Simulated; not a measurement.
MgTe:
```xyz
4
Lattice="4.1790 0.0000 0.0000 -2.0895 3.6191 0.0000 0.0000 0.0000 6.8145" Properties=species:S:1:pos:R:3 pbc="T T T"
Mg     0.0000     0.0000     3.4072
Mg     0.0000     0.0000     0.0000
Te     0.0000     2.4128     1.7036
Te     2.0895     1.2064     5.1109
```

x, y and z are the axes in which the lattice vectors are written.

Question: Give the high-frequency dielectric tensor and the Born effective charge tensors of the independent atoms from DFPT, PBEsol (plane waves, PAW).

Answer: 
ε∞:
```
9.00  0.00  0.00
0.00  9.00  0.00
0.00  0.00  9.19
```
Z* of atom 1 (Mg), rows: field, columns: displacement, in e:
```
2.56  0.00  0.00
0.00  2.56  0.00
0.00  0.00  2.62
```
Z* of atom 3 (Te), rows: field, columns: displacement, in e:
```
-2.56   0.00   0.00
 0.00  -2.56   0.00
 0.00   0.00  -2.62
```

Static charges for comparison (Bader): Mg1 +1.58, Te3 -1.58 e. Born charges measure polarisation by displacement and can exceed these by far.

Space group P6_3/mmc (NiAs type). The first step of the workflow began from a Materials Project structure, measured or hypothetical; the Crystallography Open Database copy checked does not list it. COD files the formula under space group No. 186. Whether it is the stable phase at ambient conditions was not checked. The cell was relaxed with PBEsol under the symmetry of its start; its stability against distortions is not shown here. Scalar-relativistic: spin–orbit coupling is off unless named, which matters more the heavier the elements.

Potentials: the later of the program's two PAW sets.
